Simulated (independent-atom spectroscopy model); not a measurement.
La₃SiAgS₇: electron backscattering and penetration

Material: La₃SiAgS₇, density 4.637 g/cm³ (from a DFT-relaxed cell). Monte Carlo simulation with 6000 electron tracks, free-atom Dirac elastic cross sections and the Joy-Luo stopping power; no straggling, secondaries or channelling.

Beam tilt 45° from the normal.

```
beam (keV)  backscatter coefficient  mean exit energy / beam energy  depth holding 99 % of tracks (nm)  median deposition depth (nm)  radius holding 90 % of exits (nm)
         2                     0.42                            0.72                                 54                            14                                 31
        30                     0.45                            0.76                               3700                          1000                               2200
        50                     0.47                            0.76                               8700                          2400                               5100
```

Run: 2.9 s of CPU time on 1 thread of Intel(R) Xeon(R) Processor @ 2.60GHz (shared host), peak memory 0.87 GiB.
